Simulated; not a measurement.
The relaxed structure here is a generated cell of MoS2: the first start was made by placing the elements on the sites of a structure type, and the end was not matched to a known phase here, so it may be hypothetical. Known forms of MoS2 include space group No. 160, 194.

The end point of a relaxation of MoS$_{2}$. Space group Pa-3 (No. 205). Level of theory: PBE (plane waves to 420 eV, PAW, scalar-relativistic).

```xyz
12
Lattice="5.9590 0.0000 0.0000 0.0000 5.9590 0.0000 0.0000 0.0000 5.9590" Properties=species:S:1:pos:R:3 pbc="T T T"
Mo     0.0000     0.0000     0.0000
Mo     2.9795     2.9795     0.0000
Mo     0.0000     2.9795     2.9795
Mo     2.9795     0.0000     2.9795
S      2.1817     2.1817     2.1817
S      5.1612     0.7978     3.7773
S      3.7773     5.1612     0.7978
S      0.7978     3.7773     5.1612
S      3.7773     3.7773     3.7773
S      0.7978     5.1612     2.1817
S      2.1817     0.7978     5.1612
S      5.1612     2.1817     0.7978
```

```json
{
 "volume_per_atom": "17.63 Å³",
 "band_gap": "zero (metallic)",
 "Density of states at the Fermi level": "about 0.51 states/eV/atom (0.05 eV Fermi–Dirac broadening, 7×7×7 k-mesh)",
 "magnetic_moment": "net 0.58 μB/atom, ferromagnetic",
 "shortest_distances": "Mo–S 2.46 Å; S–S 2.76 Å",
 "k-mesh": "7×7×7"
}
```

Spin state reached: ferromagnetic (net 0.58 μB/atom); other spin orders were not run from this start.

The run could not lose the symmetry of its start; a randomly shaken copy of 12 atoms returns to this structure.
